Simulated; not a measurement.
How much do the gradients of BaZnPF depend on the method?

Cell: a COD entry, ions relaxed with PBE at fixed cell.

```cif
data_BaZnPF
_symmetry_space_group_name_H-M 'P4/nmm:1'
_symmetry_Int_Tables_number 129
_cell_length_a 4.1563
_cell_length_b 4.1563
_cell_length_c 9.4574
_cell_angle_alpha 90.000
_cell_angle_beta 90.000
_cell_angle_gamma 90.000
loop_
_atom_site_label
_atom_site_type_symbol
_atom_site_symmetry_multiplicity
_atom_site_Wyckoff_symbol
_atom_site_fract_x
_atom_site_fract_y
_atom_site_fract_z
Ba Ba 2 c 0.5000 0.0000 0.3304
Zn Zn 2 a 0.5000 0.5000 0.0000
P P 2 c 0.0000 0.5000 0.1492
F F 2 b 0.5000 0.5000 0.5000
```

One atom of each set is listed.

First run. Computed with an electronic-structure code: DFT, PBE, plane waves and PAW, scalar-relativistic, 420 eV cutoff, Γ-centred 8×8×4 k-points, Fermi–Dirac smearing 0.05 eV.

```
site  V_zz (10²¹ V/m²)     η
  Ba             -0.92  0.00
  Zn            -0.093  0.00
   P             -1.47  0.00
   F              1.30  0.00
```

Second run. The same atoms and settings, except that the functional is r2SCAN and the cutoff is 500 eV.

(1) What does the second run give?

Results:

(1) 

```
site    V_zz     η  change of V_zz
  Ba   -0.63  0.00           +0.29
  Zn  -0.063  0.00           +0.03
   P   -1.34  0.00           +0.13
   F    1.23  0.00           -0.07
```

The largest change of V_zz is on Ba, from -0.92 to -0.63. In per cent, |V_zz| changes by -32 on Ba, -8 on P, -5 on F (all sites that start above 0.5).

Without spin–orbit coupling (the program notes it for Ba) the gradients can shift by some per cent, and by up to a factor of two, as the program warns.
For the first run: With a gap of 0.4 eV on this mesh, small gradients can still move by 0.1 × 10²¹ V/m² or more as the k-mesh gets denser.
For the second run: With these PAW files V_zz is typically within 2 to 3 % of all-electron values, but misses above 10 % occur on Zn. With a gap of 0.7 eV on this mesh, small gradients can still move by 0.1 × 10²¹ V/m² or more as the k-mesh gets denser.

Of two timed runs behind this (inputs of 8 atoms), the shorter needed 70 s of wall time and the longer 71 s, on one thread of Arm Neoverse V1. Launch command: `dft run input.yaml --threads 1 --pin off --max-ram 3072MiB --backend cpu --events-out ev --progress --plain --runs-dir out`. The hosts were shared with other jobs. The program was a development build.
